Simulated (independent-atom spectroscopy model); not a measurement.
Calculated: angle-resolved photoelectron peak ratio of a uniform film on a substrate, with effective attenuation lengths from TPP-2M inelastic mean free paths (nominal band gaps) corrected for elastic scattering by the single-scattering albedo, Dirac-Hartree-Slater cross sections, magic-angle geometry in the dipole approximation. Angles are from the surface normal. Film GaP (3.7 g/cm³) on Al₂O₃ (3.95 g/cm³), photon energy 5414.7 eV, peaks P 1s (film) and Al 1s (substrate).

Attenuation lengths: 5.56 nm for the film peak in the film, 6.43 nm for the substrate peak in the film and 6.94 nm in the substrate.

Q: The model is R = R∞·[1 − exp(−d/(L_f cos θ))]/exp(−d/(L_s cos θ)), with L_f and L_s the lengths of the film and substrate peaks in the film, and R∞ = 0.6458 the ratio of the two bulk signals. How thick is the film?

```
emission angle (°)  film/substrate ratio
                 0                0.0379
                10                0.0385
                20                0.0404
                30                0.0440
                40                0.0498
                45                0.0541
                50                0.0597
                55                0.0672
```

A: d = 0.32 nm. At normal emission 1 − exp(−d/L_f) = 0.0559 and exp(−d/L_s) = 0.951, which gives R ≈ 0.0379.
